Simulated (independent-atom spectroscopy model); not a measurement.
**X-ray reflectivity of ZrN / InSb / InP**

Simulated: specular X-ray reflectivity by Parratt recursion with Névot-Croce roughness and Henke factors; no beam divergence or background; θ is the grazing angle of incidence, not 2θ. Photon energy 6930.3 eV; layers from the top.

```tsv
layer	density (g/cm³)	thickness (nm)	roughness of its top (nm)
ZrN	6.76	1.79	0.6
InSb	4.92	17.4	0.33
InP	4.81	substrate	0.39
```

(θ (°), log₁₀ R): (0.100, -0.02), (0.150, -0.04), (0.200, -0.06), (0.250, -0.09), (0.300, -0.15), (0.350, -0.43), (0.400, -0.85), (0.450, -1.17), (0.500, -1.42), (0.550, -1.58), (0.600, -1.73), (0.650, -1.90), (0.700, -2.05), (0.750, -2.16), (0.800, -2.25), (0.850, -2.36), (0.900, -2.48), (0.950, -2.59), (1.000, -2.67), (1.050, -2.75), (1.100, -2.84), (1.150, -2.94), (1.200, -3.05), (1.250, -3.13), (1.300, -3.20), (1.350, -3.28), (1.400, -3.38), (1.450, -3.49), (1.500, -3.59), (1.550, -3.66), (1.600, -3.74), (1.650, -3.84), (1.700, -3.96), (1.750, -4.07), (1.800, -4.16), (1.850, -4.24), (1.900, -4.34), (1.950, -4.47), (2.000, -4.61), (2.050, -4.72), (2.100, -4.81), (2.150, -4.92), (2.200, -5.06), (2.250, -5.24), (2.300, -5.41), (2.350, -5.54), (2.400, -5.65), (2.450, -5.81), (2.500, -6.04), (2.550, -6.33), (2.600, -6.61), (2.650, -6.78), (2.700, -6.89), (2.750, -6.97), (2.800, -7.02), (2.850, -7.05), (2.900, -7.08), (2.950, -7.04), (3.000, -6.89), (3.050, -6.74)

The reflectivity stays below one half from 0.35° on. Away from its ends the grid shows 1 minimum deeper than 0.02 in log₁₀ R, and log₁₀ R is -6.7 at 3.05°.
